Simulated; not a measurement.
## CsCl-type ThN

Level of theory: DFT, LDA, scalar-relativistic, no spin polarisation; plane waves to 420 eV with PAW datasets, Γ-centred 10×10×10 mesh, 0.05 eV Gaussian smearing; PAW files: the program's generated set soft_2.

```
CELL_PARAMETERS angstrom
3.07852 0.00000 0.00000
0.00000 3.07852 0.00000
0.00000 0.00000 3.07852
ATOMIC_POSITIONS crystal
Th 0.00000 0.00000 0.00000
N 0.50000 0.50000 0.50000
```

The start was a prototype's sites filled with these elements. The Crystallography Open Database lists the compound in space group Fm-3m (rock salt), so this is a trial structure.

The cell is relaxed to zero pressure at this level.

The cell has space group Pm-3m (read at 0.01 Å). In it the stress is -0.01, -0.01, -0.01, 0.00, 0.00, 0.00 GPa and the largest force component 0.000 eV/Å. Each change below starts from this cell, without further relaxation. Stress is in GPa, positive in compression, in the order xx, yy, zz, yz, xz, xy; energies are counted from the cell above and are free energies with the smearing's entropy, which match forces and stress in a metal.

Question: What happens when atom 2 (N) is moved by 0.05 Å along y?

Answer: The energy changes by 4.9 meV per cell, and the force on it along the shift is -0.194 eV/Å (−F/u = 3.88 eV/Å²). Stress: 0.18, 0.13, 0.18, 0.00, 0.00, 0.00.
```tsv
atom	Fx (eV/Å)	Fy	Fz
Th1	0.000	0.194	0.000
N2	0.000	-0.194	0.000
```
In a harmonic crystal the energy would rise by −½F·u = ½ × 3.88 × 0.05² eV = 4.8 meV, which matches.

Question: What stress follows from an engineering strain of -2 % in yz, atoms carried along?

Answer: 0.03, 0.15, 0.15, 0.92, 0.00, 0.00 GPa; the energy changes by 1.7 meV per cell.
The change of the stress over the strain gives a clamped-atom stiffness of about 46 GPa for this component.
In a harmonic crystal the energy would rise by V(½Cε² − σ₀ε), with σ₀ the stress of the unstrained cell, = 1.7 meV, which matches.

Spin–orbit coupling, which matters for such heavy elements, is left out. The cell is a metal with an odd number of electrons, and spin polarisation wasn't tried.

Cost: 3 timed runs behind this (LDA single point; inputs of 2 atoms) needed 2.2 to 2.5 s of wall time each, on 4 threads (processor not recorded). The program was a development build.
